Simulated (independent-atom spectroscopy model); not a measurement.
Calculated thin-foil intensities (RBEB ionisation, xraylib yields and rates) for an ideal detector. Only a fixed set of main lines is modelled (Kα, Kβ; from Sc Lℓ, Lη, Lα, Lβ1-4,6,15, Lγ1-3; from Gd Mα and Mβ, which are rough), and Siegbahn partners within 80 eV are merged at their weighted mean. Lines under 0.5 % are left out. Conditions: 200 keV beam, spectrum up to 10 keV.

**Question.** Every element of the compound shows at least one peak. Which elements are present, and in what ratio?

```
energy (keV)  relative intensity
       2.905                 3.7
       2.911                58.5
       3.054                33.0
       3.112                 1.1
       3.286               100.0
       3.487                39.2
       3.559                10.1
       3.608                0.74
       3.714                11.0
       3.922                 4.4
       4.160                 1.9
```

In this model the signal per atom, relative to the largest, is 0.570 for the peak at 3.286, 1.00 for the peak at 2.911.

**Answer.** AcIn₃. Assignments: 2.905 In Lℓ, 2.911 Ac Mα1,2, 3.054 Ac Mβ, 3.112 In Lη, 3.286 In Lα1,2, 3.487 In Lβ1, 3.559 In Lβ3,4, 3.608 In Lβ6, 3.714 In Lβ2,15, 3.922 In Lγ1, 4.160 In Lγ2,3. Intensity over signal per atom gives In 100.0/0.570 ≈ 180, Ac 58.5/1.00 ≈ 58, in the ratio 3 : 1.
